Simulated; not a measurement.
Input and command of a calculation (plane waves; scalar-relativistic PAW potentials unless the input names others):

```yaml
crystal:
  lattice:
    - [3.8454149588, 2.2201513616, 6.6359917841]
    - [-3.8454149588, 2.2201513616, 6.6359917841]
    - [0.0, -4.4403027232, 6.6359917841]
  atoms:
    - { symbol: Li, position: [0.5, 0.5, 0.5] }
    - { symbol: Au, position: [0.0, 0.0, 0.0] }
    - { symbol: I, position: [0.8055316508, 0.3675154572, 0.0437857187] }
    - { symbol: I, position: [0.0437857187, 0.8055316508, 0.3675154572] }
    - { symbol: I, position: [0.3675154572, 0.0437857187, 0.8055316508] }
    - { symbol: I, position: [0.1944683492, 0.6324845428, 0.9562142813] }
    - { symbol: I, position: [0.9562142813, 0.1944683492, 0.6324845428] }
    - { symbol: I, position: [0.6324845428, 0.9562142813, 0.1944683492] }
basis:
  ecutwfc: 420
kpoints:
  mp_grid: { grid: [6, 6, 6] }
hamiltonian:
  xc: pbe
scf:
  occupations: { method: fermi_dirac, width: 0.3 }
  n_extra_bands: 0
  max_iter: 60
output:
  forces: true
  eigenvalues: true
  stress: true
```

```bash
dft run input.yaml --threads 1 --pin off --max-ram 2560MiB --backend cpu --events-out ev --progress --plain --runs-dir out
```

Task: What will the program do with this input?

Result: The program refuses it, because of too few bands (scf.n_extra_bands: not typed → 0). Also changed, but not at fault: scf.occupations: {"method": "gaussian", "width": 0.02} → {"method": "fermi_dirac", "width": 0.3}. With the sound run's settings it is accepted.

Abridged log:
```
Error: inconsistent input (scf.n_extra_bands, scf.occupations.method): n_bands = 62 leaves no empty band above the 62 bands per channel that the deck's 124 electrons occupy, and the occupations search for the Fermi level (a smearing at a finite width, or tetrahedra): a level found among occupied bands alone can fill a metal as an insulator; raise scf.n_extra_bands until at least 63 bands are solved (omitted, it auto-derives to 84) (see scf.n_extra_bands in the input reference)
```